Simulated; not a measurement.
ScAs$_{4}$Ge$_{2}$:
```xyz
7
Lattice="3.8433 0.0000 0.0000 -1.9217 3.3284 0.0000 0.0000 0.0000 47.0000" Properties=species:S:1:pos:R:3 pbc="T T F"
As     0.0000     2.2189    18.4017
Ge     1.9217     1.1095    19.5313
As     1.9217     1.1095    21.9454
Sc     0.0000     0.0000    23.5000
As     0.0000     2.2189    25.0546
Ge     0.0000     2.2189    27.4687
As     1.9217     1.1095    28.5983
```
The layer is periodic in x and y and isolated along z.

Relaxed with PBE. Special points in fractions of this cell's reciprocal vectors: Γ (0.000, 0.000, 0.000); M (0.500, 0.000, 0.000); K (0.333, 0.333, 0.000).

### Question
List the band energies nearest the Fermi level at these points for DFT-PBE with PAW potentials.

### Answer
In eV from the Fermi level; about four levels below and three above (degenerate sets whole), none deeper than 8.9 eV; points with the same levels are listed once.

```tsv
k	below	above
Γ	-0.65 -0.65 -0.39 -0.39	0.85 1.09 1.40 1.40
M	-2.22 -1.70 -0.87 -0.63	0.09 0.71 1.26
K	-2.33 -1.20 -1.16 -1.16	1.79 1.79 2.63
```

Space group P-3m1 (MA2Z4 (octahedral core, outer Z over the far inner Z)-type). The layer was typed in or built on a layer type; whether it exists free-standing was not checked. The cell was relaxed with PBE under the symmetry of its start; its stability against distortions is not shown here. The workflow began spin-polarised and lost its moments. The cell computed holds a single Sc atom, so antiferromagnetic order between Sc atoms was not within reach. Scalar-relativistic: spin–orbit coupling is off unless named, which matters more the heavier the elements.

Potentials: the later of the program's two PAW sets.
